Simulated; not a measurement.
A starting guess for ZrS2:

```
CELL_PARAMETERS angstrom
      3.62499     0.00000     0.00000
     -1.81250     3.13933     0.00000
      0.00000     0.00000     5.84786
ATOMIC_POSITIONS crystal
  Zr 0.00000 0.00000 0.00000
  S  0.33333 0.66667 0.25200
  S  0.66667 0.33333 0.74800
```

Task: What pressure and largest force component does PBE (plane waves, PAW) find here?

Result: 2.4 GPa and 0.07 eV/Å.

Task: Cell and atoms are relaxed under the start's symmetry. What changes?

Result: The volume grows by 19.6 % and the energy changes by -20 meV/atom; space group P-3m1. Structure at the end of this first relaxation, on a coarse k-mesh:
```
CELL_PARAMETERS angstrom
      3.68599     0.00000     0.00000
     -1.84299     3.19216     0.00000
      0.00000     0.00000     6.76217
ATOMIC_POSITIONS crystal
  Zr 0.00000 0.00000 0.00000
  S  0.33333 0.66667 0.21411
  S  0.66667 0.33333 0.78589
```

Symmetry was held in the PBE relaxation. No spin polarisation was allowed. A crystal of weakly bound layers computed without a dispersion correction: the cell and the soft elastic constants depend strongly on that.

Potentials: the later of the program's two PAW sets.
